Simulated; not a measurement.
# K3CaPCO7 — O-17 NMR of the central transition

Cell: a computed structure from the Materials Project (it need not be an observed phase), taken as it stands.

Space group P2_1/m (No. 11); a = 5.7570, b = 7.2839, c = 9.9097 Å, β = 91.36°.

| site | Wyckoff | site symmetry | x | y | z |
| --- | --- | --- | --- | --- | --- |
| K1 | 2e | m | 0.2380 | 0.2500 | 0.9169 |
| K2 | 4f | 1 | 0.7438 | 0.0062 | 0.7392 |
| Ca | 2e | m | 0.2214 | 0.7500 | 0.6336 |
| P | 2e | m | 0.2938 | 0.2500 | 0.5822 |
| C | 2e | m | 0.2605 | 0.7500 | 0.9257 |
| O13 | 2e | m | 0.7273 | 0.2500 | 0.9432 |
| O14 | 2e | m | 0.0586 | 0.7500 | 0.8625 |
| O15 | 2e | m | 0.4492 | 0.7500 | 0.8548 |
| O16 | 4f | 1 | 0.2333 | 0.0753 | 0.6660 |
| O18 | 2e | m | 0.5604 | 0.2500 | 0.5555 |
| O19 | 2e | m | 0.8429 | 0.7500 | 0.5554 |

One atom of each set is listed.

The numbers come from a DFT calculation (r2SCAN, plane waves and PAW, scalar-relativistic, 500 eV cutoff, Γ-centred 4×3×2 k-points, Fermi–Dirac smearing 0.02 eV).

O-17 has I = 5/2 and Q = -25.58 mb (Pyykkö 2018); at 7.05 T its Larmor frequency is ν₀ = 40.7 MHz. Only the quadrupole interaction is simulated: positions count from each site's isotropic chemical shift, and shift anisotropy, dipolar and J coupling are left out.

(1) Give C_Q, η, the quadrupolar product P_Q = |C_Q|(1 + η²/3)^½, the second-order isotropic shift and the breadth of the pattern (static powder) for each O site.

## Answers

(1) 

```csv
site,first shell,C_Q (MHz),η,P_Q (MHz),δ_QIS (ppm),breadth (kHz)
O13,1 C at 1.30 Å; also 4 K at 2.69–2.96 Å,-7.58,0.97,8.68,-273,83.4
O14,"1 C at 1.31 Å; also 1 Ca at 2.47 Å, 3 K at 2.81–2.86 Å",-7.62,0.89,8.58,-266,81.1
O15,"1 C at 1.31 Å; also 1 Ca at 2.53 Å, 3 K at 2.79–2.86 Å",-7.65,0.83,8.48,-260,78.9
O16,"1 P at 1.56 Å; also 1 Ca at 2.39 Å, 3 K at 2.79–3.05 Å",-5.42,0.03,5.42,-106,23.2
O18,"1 P at 1.56 Å, 1 Ca at 2.28 Å, angle 135°; also 2 K at 2.74 Å",-5.46,0.12,5.47,-108,25.2
O19,"1 P at 1.56 Å, 1 Ca at 2.30 Å, angle 139°; also 2 K at 2.68 Å",-5.50,0.12,5.51,-110,25.6
```

δ_QIS = −(ν_Q²/30ν₀²)[I(I+1) − 3/4](1 + η²/3) × 10⁶ ppm with ν_Q = 3|C_Q|/[2I(2I−1)]; it falls as 1/B₀² in ppm, and the breadth as 1/B₀ in kHz.

At O18 and O19 V_zz points along the shorter of its two bonds, to P (within 1°) in each case. At O16 V_zz points along its bond to P (within 2°).

The largest force is 0.9 eV/Å, so the atoms aren't at the calculated equilibrium and relaxing them would move these values.

Time and hardware: the run behind this (26 atoms in its input) took 2.6 min of wall time on one thread of Arm Neoverse V1, with a peak memory of 1.6 GiB. Launch command: `dft run input.yaml --threads 1 --pin off --max-ram 2560MiB --backend cpu --events-out ev --progress --plain --runs-dir out`. The host was shared, and the program was a development build.
